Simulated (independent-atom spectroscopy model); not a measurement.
X-ray reflectivity of LiNbO₃ / Si

Model calculation of the specular X-ray reflectivity by Parratt recursion with Névot-Croce roughness and Henke factors; no beam divergence or background; θ is the grazing angle of incidence, not 2θ. Photon energy 10000 eV; layers from the top.

| layer | density (g/cm³) | thickness (nm) | roughness of its top (nm) |
| --- | --- | --- | --- |
| LiNbO₃ | 4.53 | 12.4 | 0.27 |
| Si | 2.33 | substrate | 0.32 |

```
θ (°)  log₁₀ R
  0.1    -0.01
 0.15    -0.02
  0.2    -0.12
 0.25    -0.40
  0.3    -0.97
 0.35    -1.95
  0.4    -2.20
 0.45    -1.98
  0.5    -2.10
 0.55    -2.48
  0.6    -3.14
 0.65    -3.21
  0.7    -2.92
 0.75    -2.90
  0.8    -3.12
 0.85    -3.61
  0.9    -4.02
 0.95    -3.69
    1    -3.51
 1.05    -3.58
  1.1    -3.89
 1.15    -4.41
  1.2    -4.42
 1.25    -4.10
  1.3    -4.02
 1.35    -4.16
  1.4    -4.53
 1.45    -4.97
  1.5    -4.73
 1.55    -4.49
  1.6    -4.48
 1.65    -4.68
  1.7    -5.11
 1.75    -5.33
  1.8    -5.02
 1.85    -4.86
  1.9    -4.91
 1.95    -5.18
    2    -5.61
 2.05    -5.60
  2.1    -5.32
 2.15    -5.22
  2.2    -5.34
 2.25    -5.66
  2.3    -6.02
 2.35    -5.85
  2.4    -5.62
 2.45    -5.60
  2.5    -5.77
 2.55    -6.12
```

The reflectivity stays below one half from 0.25° on. Away from its ends the grid shows 8 minima deeper than 0.02 in log₁₀ R, and log₁₀ R is -6.1 at 2.55°.
